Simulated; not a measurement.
A starting guess for Na:

```
CELL_PARAMETERS angstrom
     -2.11500     2.11500     2.11500
      2.11500    -2.11500     2.11500
      2.11500     2.11500    -2.11500
ATOMIC_POSITIONS crystal
  Na 0.00000 0.00000 0.00000
```

Task: What pressure does the unnamed program at the r²SCAN+D4 level (PAW) find here?

Result: -0.1 GPa.

Task: Cell and atoms are relaxed under the start's symmetry. What changes?

Result: The volume shrinks by 0.8 % and the energy changes by 0 meV/atom; space group Im-3m. Structure at the end of this first relaxation, on an 11×11×11 k-mesh:
```
CELL_PARAMETERS angstrom
     -2.10905     2.10905     2.10905
      2.10905    -2.10905     2.10905
      2.10905     2.10905    -2.10905
ATOMIC_POSITIONS crystal
  Na 0.00000 0.00000 0.00000
```

The cell was relaxed with r²SCAN+D4 under the symmetry of its start. The pairwise dispersion correction was not fitted to metals.

Potentials: the later of the program's two PAW sets.
